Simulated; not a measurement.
HfSeS:
```cif
data_HfSSe
_chemical_formula_sum 'Hf1 Se1 S1'
_space_group_name_H-M_alt 'P3m1'
_space_group_IT_number 156
_space_group_name_Hall 'P 3 -2"'
_cell_length_a 3.61230
_cell_length_b 3.61230
_cell_length_c 5.84600
_cell_angle_alpha 90.000
_cell_angle_beta 90.000
_cell_angle_gamma 120.000
loop_
_atom_site_label
_atom_site_type_symbol
_atom_site_symmetry_multiplicity
_atom_site_Wyckoff_symbol
_atom_site_fract_x
_atom_site_fract_y
_atom_site_fract_z
_atom_site_occupancy
Hf1 Hf 1 a 0.00000 0.00000 0.98724 1
Se1 Se 1 b 0.33333 0.66667 0.26379 1
S1 S 1 c 0.66667 0.33333 0.74896 1
```

Relaxed with LDA.

Q: Decompose the optical modes at the zone centre into irreducible representations, and say which are infrared and Raman allowed.

A: Point group 3m: Γ_opt = 2A1 + 2E. Infrared: A1, E. Raman: A1, E.

Q: Assign frequencies (DFPT, LDA in a plane-wave PAW code; without the LO–TO term).

A: E 108, A1 222, E 229, A1 304 cm⁻¹.

The workflow started from a Materials Project entry (that database holds measured and hypothetical structures alike); the Crystallography Open Database copy checked does not list it. With Se and S taken as one species the cell has the higher symmetry P-3m1, so it may be an ordered model of a mixed-site phase. Whether it is the stable phase at ambient conditions was not checked. The LDA relaxation kept the symmetry of its start; whether a distortion lowers the energy is not shown. No spin polarisation was allowed. A crystal of weakly bound layers computed without a dispersion correction: the cell and the soft elastic constants depend strongly on that. Spin–orbit coupling is left out wherever it is not named.

Potentials: the later of the program's two PAW sets.
